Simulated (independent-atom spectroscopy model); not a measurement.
## PH₄I: electron backscattering and penetration

Material: PH₄I, density 2.858 g/cm³ (from a DFT-relaxed cell). Monte Carlo simulation with 6000 electron tracks, free-atom Dirac elastic cross sections and the Joy-Luo stopping power; no straggling, secondaries or channelling.

Beam tilt 30° from the normal.

| beam (keV) | backscatter coefficient | mean exit energy / beam energy | depth holding 99 % of tracks (nm) | median deposition depth (nm) | radius holding 90 % of exits (nm) |
| --- | --- | --- | --- | --- | --- |
| 10 | 0.39 | 0.73 | 1000 | 290 | 560 |
| 25 | 0.41 | 0.74 | 4500 | 1300 | 2500 |
| 50 | 0.42 | 0.74 | 14000 | 4100 | 8000 |

Run: 2.6 s of CPU time on 1 thread of Intel(R) Xeon(R) Processor @ 2.60GHz (shared host), peak memory 0.87 GiB.
